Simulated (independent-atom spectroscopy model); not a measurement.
## X-ray reflectivity of Pd / Ta / InP / W / MgO

Calculated: specular X-ray reflectivity by Parratt recursion with Névot-Croce roughness and Henke factors; no beam divergence or background; θ is the grazing angle of incidence, not 2θ. Photon energy 17479.3 eV; layers from the top.

| layer | density (g/cm³) | thickness (nm) | roughness of its top (nm) |
| --- | --- | --- | --- |
| Pd | 10.52 | 4.78 | 0.53 |
| Ta | 14.25 | 2.99 | 0.92 |
| InP | 4.66 | 26 | 0.48 |
| W | 19.03 | 12.3 | 0.61 |
| MgO | 3.58 | substrate | 0.97 |

(θ (°), log₁₀ R): (0.060, -0.01), (0.070, -0.01), (0.080, -0.01), (0.090, -0.01), (0.100, -0.01), (0.110, -0.02), (0.120, -0.02), (0.130, -0.03), (0.140, -0.04), (0.150, -0.09), (0.160, -0.04), (0.170, -0.07), (0.180, -0.39), (0.190, -0.08), (0.200, -0.07), (0.210, -0.13), (0.220, -0.46), (0.230, -0.49), (0.240, -0.15), (0.250, -0.20), (0.260, -0.47), (0.270, -1.63), (0.280, -0.83), (0.290, -0.77), (0.300, -1.11), (0.310, -1.52), (0.320, -1.72), (0.330, -1.66), (0.340, -1.56), (0.350, -1.72), (0.360, -1.81), (0.370, -1.50), (0.380, -1.39), (0.390, -1.56), (0.400, -2.03), (0.410, -2.44), (0.420, -2.33), (0.430, -2.21), (0.440, -1.92), (0.450, -1.71), (0.460, -1.73), (0.470, -2.09), (0.480, -3.44), (0.490, -2.62), (0.500, -2.11), (0.510, -2.08), (0.520, -2.36), (0.530, -3.00), (0.540, -4.85), (0.550, -3.81), (0.560, -3.47), (0.570, -3.39), (0.580, -3.52), (0.590, -3.74), (0.600, -3.25), (0.610, -2.87), (0.620, -2.78), (0.630, -3.00), (0.640, -3.80), (0.650, -4.00)

The reflectivity stays below one half from 0.26° on. Away from its ends the grid shows 10 minima deeper than 0.02 in log₁₀ R, and log₁₀ R is -4.0 at 0.65°.
